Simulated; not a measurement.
Input:

MgCdS2:
```
CELL_PARAMETERS angstrom
      4.07500     0.00000     0.00000
     -2.03750     3.52905     0.00000
      0.00000     0.00000     6.57316
ATOMIC_POSITIONS crystal
  Cd 0.33333 0.66667 0.00639
  S  0.33333 0.66667 0.39031
  Mg 0.66667 0.33333 0.50006
  S  0.66667 0.33333 0.87324
```

This is the PBEsol-relaxed structure. x, y and z are the axes in which the lattice vectors are written.

**Question.** All from PBEsol in a plane-wave PAW code, unless another level is named. Predict the hole effective mass, band 2 of 2 at the edge.

**Answer.** 0.20 along x, 3.4 along z (mₑ).

**Question.** What about the band gap?

**Answer.** 1.90 eV (direct).

**Question.** Give the formation energy from the elements (no fitted shifts).

**Answer.** -1.02 eV/atom.

Space group P3m1. The start of the workflow was typed in or built on a structure type; neither database checked (COD, Materials Project) lists it. Whether it is the stable phase at ambient conditions was not checked. The cell was relaxed with PBEsol under the symmetry of its start; whether a distortion lowers the energy is not shown. The volume moved by 22 % from the start of the relaxation. The references are the lowest solids computed at this level, not always the standard phases. Spin–orbit coupling is left out wherever it is not named.

Potentials: the earlier of the program's two PAW sets. The files were generated under PBE; for other functionals the program regenerates the frozen cores, and for LDA and PBEsol the local potential too.
